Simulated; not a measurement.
# How far is this InO from the hull?

These are results of DFT PBE, scalar-relativistic, plane waves, PAW, not measurements. Settings: cutoff 420 eV, Γ-centred meshes spaced at most about 0.3 Å⁻¹, and about 0.25 Å⁻¹ or finer for metals (2π included), Gaussian smearing. No spin polarisation.

Formation energies are uncorrected and refer to the elements' standard structures at the same level (O₂ as a molecule).

All energies are static (0 K, no zero-point motion). In InO P-6m2 an odd number of electrons in the primitive cell allows no gap without spin; a larger cell or a magnetic state could open one.

The competitors are the elements and 4 reference phases of this chemical system (from databases or known types: In2O, In2O3, InO, InO2), relaxed at the same level; other known phases may be missing.

The candidate was reached from: random cell.

```
In O
1.0
     3.30830    0.00000    0.00000
    -1.65415    2.86508    0.00000
     0.00000    0.00000    3.16562
In O
1 1
Direct
  0.66667 0.33333 0.50000
  0.33333 0.66667 0.00000
```

**Question.** Is it stable, and against what?

**Answer.** Not stable. Its formation energy is -0.682 eV/atom. The lowest competing mixture at this composition is this:

```csv
phase,space group,source,share of atoms,ΔE_f (eV/atom)
In,-,element,0.1667,-0.0017
In2O3,Ia-3 (No. 206),Materials Project,0.8333,-1.556
```

The lowest database cell of In (-0.0017) lies slightly below the reference, hence the non-zero entry.

The mixture lies at -1.297 eV/atom, and the candidate lies 0.61 eV/atom above it (0.62 eV/atom from unrounded values). The candidate matches no cell in the subsets of the Crystallography Open Database and the Materials Project at hand. The margin is far too high for a likely synthesis. It has the tungsten carbide type.
